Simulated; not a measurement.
In the unnamed program at the PBEsol level (PAW), La in the hcp (Mg type) structure (P6_3/mmc) relaxes to a = 3.652 Å, c = 5.978 Å. La has 12 nearest neighbours from 3.65 Å (anticuboctahedral).

Electronic character: metallic (no gap). Gap from PBEsol with spin–orbit coupling: none (metallic).

The bulk modulus is 26.3 GPa. The relaxed-ion elastic constants in GPa are C11 = 46.5, C12 = 10.8, C13 = 17.4, C33 = 52.1, C44 = 9.0. The elastic constants imply a Debye temperature near 143 K. The highest mode at Γ lies at 83 cm⁻¹.

The workflow started from an entry of the Crystallography Open Database (COD). Its sites differ from those of the usual phase in this space group: another stacking or structure type. Symmetry was held in the PBEsol relaxation; whether a distortion lowers the energy is not shown. As this level gives no gap, shear constants depend on the k-mesh and smearing (Fermi–Dirac, 0.1 eV here). As this level gives no gap, phonon frequencies hold no LO–TO term and depend on the k-mesh and smearing (Fermi–Dirac, 0.1 eV here). Axis ratios of metals converge slowly with the k-mesh, so a and c are less sure than the volume. Scalar-relativistic: spin–orbit coupling is off unless named, which matters more the heavier the elements.

Potentials: the earlier of the program's two PAW sets. The files were generated under PBE; for other functionals the program regenerates the frozen cores, and for LDA and PBEsol the local potential too.
